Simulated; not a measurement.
A scan (energy against volume; even scaling of the relaxed cell, symmetry kept) gave these values. Method: r2SCAN (plane waves to 500 eV, PAW, scalar-relativistic).

The bulk modulus at fixed cell shape B₀ (third-order Birch-Murnaghan fit) is 98.8 GPa, the pressure derivative B₀′ (fit) is 4.3 and the equilibrium volume of the fit comes out as 19.10 Å³/atom.

**Question.** Of these crystals, all scanned alike, which one is it?
(A) TiO₂ (space group Pbcn)
(B) LaSF (space group P4/nmm)
(C) MoGe₂ (space group I4/mmm)
(D) Te (trigonal-Te type, space group P3_121)

**Answer.** B, LaSF (space group P4/nmm). The others have, for the bulk modulus at fixed cell shape: Te 19.8 GPa, TiO2 229 GPa, MoGe2 175 GPa

All were relaxed with their symmetry unable to fall. LaSF is run without spin polarisation. MoGe2 is run without spin polarisation. Spin-orbit coupling is left out. This structure of MoGe2 comes from the Materials Project and wasn't matched to a measured cell, so whether it has been observed is unchecked. TiO2 is run without spin polarisation. With the shape held, the modulus is that of even scaling; a crystal free to change shape is softer.

(Under strain, the slope of the energy per volume gives the stress and its curvature an elastic modulus.)
